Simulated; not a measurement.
hypothetical SnSe2 (rutile)

```yaml
crystal:
  lattice:
    - [6.48169, 0.00000, 0.00000]
    - [0.00000, 6.48169, 0.00000]
    - [0.00000, 0.00000, 3.97260]
  atoms:
    - { symbol: Sn, position: [0.00000, 0.00000, 0.00000] }
    - { symbol: Sn, position: [0.50000, 0.50000, 0.50000] }
    - { symbol: Se, position: [0.30688, 0.30688, 0.00000] }
    - { symbol: Se, position: [0.80688, 0.19312, 0.50000] }
    - { symbol: Se, position: [0.19312, 0.80688, 0.50000] }
    - { symbol: Se, position: [0.69312, 0.69312, 0.00000] }
```

The slice is a (010) plane (indices of the conventional cell) through the point (0.000, 0.000, 0.000) (fractional), spanned by u = [001] and v = [100] in vectors of this cell: u (3.97 Å) and v (6.48 Å, at 90° to u). It covers one period; positions are fractions (u, v).

Computed with r2SCAN (plane waves to 500 eV, PAW, scalar-relativistic). k mesh 7×7×12. Near the nuclei the fields are pseudised (PAW); where an atom keeps semicore shells as valence, they peak there. At this level the bands of SnSe2 touch or barely overlap. SnSe2 was placed on the rutile prototype; in this space group it isn't among the measured cells at hand, so it is a hypothetical phase, unless it forms under other conditions; the measured ambient cells at hand have space group No. 164. SnSe2 was relaxed with its symmetry unable to fall.

Three fields on this plane, each scaled to ten steps between its own extremes (0 low, 9 high; the total valence density on a logarithmic scale, the potential cut 8 eV below its top; x marks points blanked near nuclei; v = 0 in the bottom row):

Map A
```
|xxxxx01455410xxxx|
|xxxx0024444200xxx|
|xxxx0034444300xxx|
|xx00024433442000x|
|00013444334443100|
|12345555445555432|
|55667766556677665|
|77778877777788777|
|88888888888888888|
|99999999999999999|
|99999999999999999|
|99999999999999999|
|99999999999999999|
|99999999999999999|
|99999999999999999|
|99999999999999999|
|99999999999999999|
|99999999999999999|
|88888888888888888|
|77778877777788777|
|55667766556677665|
|12345555445555432|
|00013444334443100|
|xx00024433442000x|
|xxxx0034444300xxx|
|xxxx0024444200xxx|
|xxxxx01455410xxxx|
|xxxxx01455410xxxx|
```

Map B
```
|xxxxx87666678xxxx|
|xxxx9877777789xxx|
|xxxx9877777789xxx|
|xx98888888888889x|
|88777788888877778|
|66666778888776666|
|55555677887765555|
|44445567777655444|
|33334456666544333|
|22223344554433222|
|11111223333221111|
|11001111221111001|
|00000000000000000|
|00000000000000000|
|00000000000000000|
|11001111221111001|
|11111223333221111|
|22223344554433222|
|33334456666544333|
|44445567777655444|
|55555677887765555|
|66666778888776666|
|88777788888877778|
|xx98888888888889x|
|xxxx9877777789xxx|
|xxxx9877777789xxx|
|xxxxx87666678xxxx|
|xxxxx87666678xxxx|
```

Map C
```
|xxxxx32111123xxxx|
|xxxx3333223333xxx|
|xxxx3455445543xxx|
|xx33456677665433x|
|22234678888764322|
|22224689999864222|
|11113589999853111|
|00012479999742100|
|00001368998631000|
|00000136776310000|
|00000013443100000|
|00000000110000000|
|00000000000000000|
|00000000000000000|
|00000000000000000|
|00000000110000000|
|00000013443100000|
|00000136776310000|
|00001368998631000|
|00012479999742100|
|11113589999853111|
|22224689999864222|
|22234678888764322|
|xx33456677665433x|
|xxxx3455445543xxx|
|xxxx3333223333xxx|
|xxxxx32111123xxxx|
|xxxxx32100123xxxx|
```

Q: Assign the maps to these fields: electron localisation function (ELF); valence electron density; electrostatic potential energy of an electron, from the cell's mean.

A: A is the electrostatic potential energy of an electron, from the cell's mean; B is the valence electron density; C is the electron localisation function (ELF).
